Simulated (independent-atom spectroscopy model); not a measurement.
Calculated for a thin film: kinematic factor at the mean atomic weight, Rutherford cross section in the laboratory frame with L'Ecuyer screening, area = atoms × cross section. Energy loss, isotope splitting and nuclear resonances are left out, resolution is ideal, and atoms about as light as the ion give no peak. Conditions: 2 MeV ⁴He ions, scattering angle 160°.

Problem. Every element of the compound shows at least one peak. Which elements are present, and in what ratio?

| energy (keV) | relative intensity |
| --- | --- |
| 872 | 42.1 |
| 1343 | 100.0 |
| 1600 | 89.7 |

In this model the signal per atom, relative to the largest, is 0.0782 for the peak at 872, 0.371 for the peak at 1343, 1.00 for the peak at 1600.

Solution. K₃GaF₆. Assignments: 872 F, 1343 K, 1600 Ga. Intensity over signal per atom gives F 42.1/0.0782 ≈ 540, K 100.0/0.371 ≈ 270, Ga 89.7/1.00 ≈ 90, in the ratio 6 : 3 : 1.
